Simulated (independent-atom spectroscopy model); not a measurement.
## Angle-resolved photoemission from 0.32 nm Al on Si

Simulated: angle-resolved photoelectron peak ratio of a uniform film on a substrate, with effective attenuation lengths from TPP-2M inelastic mean free paths (nominal band gaps) corrected for elastic scattering by the single-scattering albedo, Dirac-Hartree-Slater cross sections, magic-angle geometry in the dipole approximation. Angles are from the surface normal. Film Al (2.56 g/cm³) on Si (2.33 g/cm³), photon energy 9251.7 eV, peaks Al 1s (film) and Si 1s (substrate).

Attenuation lengths: 12.5 nm for the film peak in the film, 12.2 nm for the substrate peak in the film and 12.1 nm in the substrate.

The ratio is R = R∞·[1 − exp(−d/(L_f cos θ))]/exp(−d/(L_s cos θ)), with L_f and L_s the first two lengths and R∞ = 0.8843 the ratio of the bulk signals, which holds the third.

```
emission angle (°)  film/substrate ratio
                 0                0.0229
                10                0.0232
                20                0.0243
                30                0.0265
                40                0.0300
                45                0.0325
                50                0.0358
                55                0.0403
```
